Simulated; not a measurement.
Task: Each is relaxed and computed with PBE in a plane-wave PAW code. Which is the only metal?
A) BP, Pm-3n (B on 6d, P on 6c)
B) BaTiO3, P4mm (Ba on 1b, Ti on 1a, O on 2c, O on 1a)
C) InP, zinc blende
D) TiP, CsCl type

Result: D, TiP, CsCl type. TiP: metal; BaTiO3: gap 1.85 eV (indirect); BP: gap 0.63 eV (indirect); InP: gap 0.44 eV (direct). Constructed cells (a structure type filled with these elements, in neither database checked): TiP, CsCl type. Typed or built starts, not in the databases checked: BP, Pm-3n (B on 6d, P on 6c). Not the usual ambient phase: BP, Pm-3n (B on 6d, P on 6c). All cells were relaxed under the symmetry of their starts (and spin orders); stability against distortions was not tested throughout. Rows with no word on spin ran without spin polarisation. Spin–orbit coupling is left out wherever it is not named.

Potentials: the earlier of the program's two PAW sets.
